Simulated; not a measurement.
An input:

Input:
```yaml
crystal:
  lattice:
    - [0.0, 1.9, 1.9]
    - [1.9, 0.0, 1.9]
    - [1.9, 1.9, 0.0]
  atoms:
    - { symbol: Rh, position: [0.0, 0.0, 0.0] }
kpoints:
  mp_grid: { grid: [15, 15, 15] }
basis: { xc_grid: 2 }
hamiltonian:
  xc: lda
  pseudopotentials: { kind: paw }
scf:
  occupations: { method: gaussian, width: 0.1 }
relax:
  f_tol: 0.02
  max_steps: 150
  cell: {}
output: { eigenvalues: true }
```

Question: How many symmetry operations and irreducible k-points will the run report?

Answer: 48 operations, 120 of 3375 k-points.

Question: With a cutoff of 420 eV, how many plane waves at Γ in the starting cell?

Answer: 283.

It took very roughly 10 core-seconds on shared server cores.

Space group Fm-3m (fcc (Cu type)). Symmetry was held in the LDA relaxation. The run is not spin-polarised.

Potentials: the later of the program's two PAW sets.

The program is a plane-wave DFT code.
